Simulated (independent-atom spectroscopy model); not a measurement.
Ion backscattering of Mg₁₇Al₁₁Ga

Material: Mg₁₇Al₁₁Ga, density 2.221 g/cm³ (from a DFT-relaxed cell). Calculated for a thin film: kinematic factor at the mean atomic weight, Rutherford cross section in the laboratory frame with L'Ecuyer screening, area = atoms × cross section. Energy loss, isotope splitting and nuclear resonances are left out, resolution is ideal, and atoms about as light as the ion give no peak.

Conditions: 2.3 MeV ⁴He ions, scattering angle 160°.

| energy (keV) | assignment | relative intensity | kinematic factor | cross section (b/sr) |
| --- | --- | --- | --- | --- |
| 1207 | Mg | 100.0 | 0.5247 | 0.142 |
| 1288 | Al | 76.7 | 0.5600 | 0.169 |
| 1840 | Ga | 41.0 | 0.8001 | 0.991 |

Question: How do the shares of the listed intensity compare with the atomic fractions?

Answer: Mg: 45.9 % of the intensity, 58.6 % of the atoms; Al: 35.2 % of the intensity, 37.9 % of the atoms; Ga: 18.8 % of the intensity, 3.4 % of the atoms. The Rutherford cross section grows roughly as Z².
